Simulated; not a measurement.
TeW:
```cif
data_TeW
_chemical_formula_sum 'W1 Te1'
_space_group_name_H-M_alt 'Pm-3m'
_space_group_IT_number 221
_space_group_name_Hall '-P 4 2 3'
_cell_length_a 3.30054
_cell_length_b 3.30054
_cell_length_c 3.30054
_cell_angle_alpha 90.000
_cell_angle_beta 90.000
_cell_angle_gamma 90.000
loop_
_atom_site_label
_atom_site_type_symbol
_atom_site_symmetry_multiplicity
_atom_site_Wyckoff_symbol
_atom_site_fract_x
_atom_site_fract_y
_atom_site_fract_z
_atom_site_occupancy
W1 W 1 a 0.00000 0.00000 0.00000 1
Te1 Te 1 b 0.50000 0.50000 0.50000 1
```

This is the PBEsol-relaxed structure.

Question: All from the unnamed program at the PBEsol level (PAW), unless another level is named. Predict the electronic character.

Answer: metallic (no gap).

Question: Give the formation energy from the elements (no fitted shifts).

Answer: 0.68 eV/atom.

Question: And the gap with spin–orbit coupling?

Answer: none (metallic).

The cell is a constructed one: a structure type filled with these elements; neither database checked (COD, Materials Project) lists it. Whether it is the stable phase at ambient conditions was not checked. The cell was relaxed with PBEsol under the symmetry of its start; its stability against distortions is not shown here. The run is not spin-polarised. The references are the lowest solids computed at this level, not always the standard phases. Spin–orbit coupling is left out wherever it is not named.

Potentials: the earlier of the program's two PAW sets. The files were generated under PBE; for other functionals the program regenerates the frozen cores, and for LDA and PBEsol the local potential too.
